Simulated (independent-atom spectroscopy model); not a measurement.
# X-ray reflectivity of W / Si

Model calculation of the specular X-ray reflectivity by Parratt recursion with Névot-Croce roughness and Henke factors; no beam divergence or background; θ is the grazing angle of incidence, not 2θ. Photon energy 8047.8 eV; layers from the top.

```csv
layer,density (g/cm³),thickness (nm),roughness of its top (nm)
W,17.68,2.54,0.78
Si,2.33,substrate,0.48
```

(θ (°), log₁₀ R): (0.100, -0.02), (0.150, -0.03), (0.200, -0.05), (0.250, -0.20), (0.300, -0.33), (0.350, -0.45), (0.400, -0.56), (0.450, -0.67), (0.500, -0.79), (0.550, -0.90), (0.600, -1.01), (0.650, -1.12), (0.700, -1.24), (0.750, -1.35), (0.800, -1.47), (0.850, -1.59), (0.900, -1.72), (0.950, -1.85), (1.000, -1.98), (1.050, -2.12), (1.100, -2.26), (1.150, -2.40), (1.200, -2.55), (1.250, -2.71), (1.300, -2.88), (1.350, -3.05), (1.400, -3.23), (1.450, -3.41), (1.500, -3.60), (1.550, -3.79), (1.600, -3.98), (1.650, -4.16), (1.700, -4.31), (1.750, -4.43), (1.800, -4.51), (1.850, -4.55), (1.900, -4.59), (1.950, -4.61), (2.000, -4.63), (2.050, -4.66), (2.100, -4.70), (2.150, -4.74), (2.200, -4.79), (2.250, -4.85), (2.300, -4.91), (2.350, -4.98), (2.400, -5.05), (2.450, -5.13), (2.500, -5.21), (2.550, -5.30), (2.600, -5.39), (2.650, -5.48), (2.700, -5.58), (2.750, -5.67), (2.800, -5.77), (2.850, -5.87), (2.900, -5.97), (2.950, -6.06), (3.000, -6.16), (3.050, -6.26)

The reflectivity stays below one half from 0.3° on. Away from its ends the grid shows no minima deeper than 0.02 in log₁₀ R, and log₁₀ R is -6.3 at 3.05°.
